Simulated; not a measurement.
# Is this Ge5W stable against decomposition?

These are results of an electronic-structure code, DFT PBE, scalar-relativistic, plane waves, PAW, not measurements. Settings: cutoff 420 eV, Γ-centred meshes spaced at most about 0.3 Å⁻¹, and about 0.25 Å⁻¹ or finer for metals (2π included), Gaussian smearing. No spin polarisation.

Formation energies are uncorrected and refer to the elements' standard structures at the same level.

These are static total energies at zero pressure. Spin–orbit coupling, which can matter for W, is left out.

The competitors are the elements and 2 reference phases of this chemical system (from databases or known types: Ge2W, Ge3W5), relaxed at the same level; other known phases may be missing.

The candidate was reached from: Hf5Pb type (P4/mmm).

```cif
data_structure
_symmetry_space_group_name_H-M 'P4/mmm'
_symmetry_Int_Tables_number 123
_cell_length_a 3.3565
_cell_length_b 3.3565
_cell_length_c 9.3214
_cell_angle_alpha 90.000
_cell_angle_beta 90.000
_cell_angle_gamma 90.000
_cell_volume 105.02
loop_
_atom_site_label
_atom_site_type_symbol
_atom_site_symmetry_multiplicity
_atom_site_Wyckoff_symbol
_atom_site_fract_x
_atom_site_fract_y
_atom_site_fract_z
_atom_site_occupancy
Ge1 Ge 2 h 0.50000 0.50000 0.30700 1
Ge2 Ge 2 g 0.00000 0.00000 0.14523 1
Ge3 Ge 1 b 0.00000 0.00000 0.50000 1
W1 W 1 c 0.50000 0.50000 0.00000 1
```

Question: Is it stable, and against what?

Answer: Not stable. Its formation energy is 0.304 eV/atom. The lowest competing mixture at this composition is this:

```tsv
phase	space group	source	share of atoms	ΔE_f (eV/atom)
Ge	-	element	0.8333	-0.0032
W	-	element	0.1667	0.000
```

The lowest database cell of Ge (-0.0032) lies slightly below the reference, hence the non-zero entry.

The mixture lies at -0.003 eV/atom, and the candidate lies 0.31 eV/atom above it. The candidate matches no cell in the subsets of the Crystallography Open Database and the Materials Project at hand. The margin is far too high for a likely synthesis.
